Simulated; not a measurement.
BeGe2O in space group R3m (No. 160; Be on 3a, O on 3a, Ge on 3a, Ge on 3a) under volume change, PBEsol (plane waves, PAW), shape and atoms relaxed at each volume.

```json
[
 {"V (Å³/atom)": "14.387", "E − E(relaxed) (meV/atom)": "31.4", "P (GPa)": "7.70"},
 {"V (Å³/atom)": "14.861", "E − E(relaxed) (meV/atom)": "___", "P (GPa)": "___"},
 {"V (Å³/atom)": "15.335", "E − E(relaxed) (meV/atom)": "3.1", "P (GPa)": "2.15"},
 {"V (Å³/atom)": "15.810", "E − E(relaxed) (meV/atom)": "0.0", "P (GPa)": "0.00"},
 {"V (Å³/atom)": "16.284", "E − E(relaxed) (meV/atom)": "___", "P (GPa)": "___"},
 {"V (Å³/atom)": "16.758", "E − E(relaxed) (meV/atom)": "10.2", "P (GPa)": "-3.22"},
 {"V (Å³/atom)": "17.233", "E − E(relaxed) (meV/atom)": "21.5", "P (GPa)": "-4.42"}
]
```

Task: Some entries are withheld; supply them.

Result: 
- 14.861, E − E(relaxed) (meV/atom): 13.2
- 14.861, P (GPa): 4.73
- 16.284, E − E(relaxed) (meV/atom): 2.7
- 16.284, P (GPa): -1.77

Task: What does a third-order Birch–Murnaghan fit give for V₀, B₀ and B′?

Result: V₀ = 15.82 Å³/atom, B₀ = 64.2 GPa, B′ = 5.0.

The start of the workflow was typed in or built on a structure type; neither database checked (COD, Materials Project) lists it. Whether it is the stable phase at ambient conditions was not checked. The cell was relaxed with PBEsol under the symmetry of its start; whether a distortion lowers the energy is not shown. The volume moved by 26 % from the start of the relaxation.

Potentials: the earlier of the program's two PAW sets. The files were generated under PBE; for other functionals the program regenerates the frozen cores, and for LDA and PBEsol the local potential too.
